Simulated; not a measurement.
**LiAt (space group P6_3/mmc, from a cell of LiI)**

Method: PBEsol, scalar-relativistic; no spin polarisation; PAW, 600 eV, 6×6×4 k-mesh, Gaussian smearing of 0.05 eV; PAW files: the program's generated set soft_2.

```cif
data_structure
_symmetry_space_group_name_H-M 'P 1'
_symmetry_Int_Tables_number 1
_cell_length_a 4.3000
_cell_length_b 4.3000
_cell_length_c 7.0602
_cell_angle_alpha 90.000
_cell_angle_beta 90.000
_cell_angle_gamma 120.000
_cell_volume 113.06
loop_
_atom_site_label
_atom_site_type_symbol
_atom_site_fract_x
_atom_site_fract_y
_atom_site_fract_z
_atom_site_occupancy
At1 At 0.33333 0.66667 0.25000 1
At2 At 0.66667 0.33333 0.75000 1
Li1 Li 0.00000 0.00000 0.00000 1
Li2 Li 0.00000 0.00000 0.50000 1
```

This is a trial structure made by placing the elements on a prototype's sites, so it needn't be the stable form.

Path: Γ–M–K–Γ–A–L–H–A | L–M | H–K, with Γ = (0.000, 0.000, 0.000), M = (0.500, 0.000, 0.000), K = (0.333, 0.333, 0.000), A = (0.000, 0.000, 0.500), L = (0.500, 0.000, 0.500), H = (0.333, 0.333, 0.500) in reciprocal vectors of the calculation's cell.

Bands as a text map, energy in eV from the Fermi level (dashes), each leg drawn with the same width:
```
  5.57 | **  *       ****  **  ***    **     *  *   *  *    *   *    *    *
  5.14 |*****      *** *************** *      **     ** **   * *    *    * 
  4.71 | *****   ** *   *****     *  ** *      **********     **   *    *  
  4.29 |   *  ***  *    * *              *   **              ** *** *      
  3.86 |    ***** **     **               ***         *   **** ****  * *   
  3.43 |   ***   **     *  *           *            ** *     **      ***   
  3.00 |  *   **** *****  *           * **   *******       **  ******   ***
  2.57 | * ******          **      ***    ***           *****   ***        
  2.14 |* *                  ******                          ***           
  1.71 | *                  *  **                                          
  1.29 |*                    **                                            
  0.86 |                                                                   
  0.43 |                                                                   
  0.00 |-------------------------------------------------------------------
 -0.43 |                                                                   
 -0.86 |                                                                   
 -1.29 |****               ********                                        
 -1.71 |** ******        ***************        ****   ***    *******      
 -2.14 | *** ******     *** *   *     * ********    ****  *********  **    
 -2.57 |  ****** ****  *** *     *     ******         *   *********    **  
 -3.00 |        *** *****         **         **      *       **          **
 -3.43 |   **  *********  *         ***        **  **  ***     ****   *****
 -3.86 |    ***   **** ***         *   **        **   *            ******* 
 -4.29 |   ************** *      **      *     *******       **************
 -4.71 |***    ***         ******         *****           *********        
 -5.14 |                                                                   
 -5.57 |                                                                   
 -6.00 |                                                                   
        Γ      M      K      Γ      A      L      H      AL       MH      K
```

Question: By these bands, is it a metal or an insulator, and if it has a gap, where are the band edges on this path?

Answer: An insulator with a gap of 2.78 eV on the path, the valence band topping between Γ and M and the conduction band bottoming at Γ; the smallest direct gap is 2.80 eV.

Formal charges At⁻, Li⁺ balance and leave closed shells on every ion, so a band insulator is expected, and the gap is 2.78 eV.

Within 0.6 eV of the edges the projected states are 99 % At 6p at the top of the valence band and 70 % Li 2s at the bottom of the conduction band. The lowest excitation takes an electron from At back to Li, as in ionic insulators.

Kohn–Sham gaps of semilocal functionals lie under measured ones, often by a third or more. Scalar-relativistic only: spin–orbit splittings of the heavy atoms' levels are missing. The cutoff lies a little under the one recommended for one of the datasets.

A run of the PBEsol single point behind this (4 atoms in its input) took 9 s on 4 threads (processor not recorded). Command: `dft run input.yaml --threads 4 --pin off --max-ram 4096MiB --backend cpu --events-out ev --progress --plain --runs-dir out`. The program was a development build.
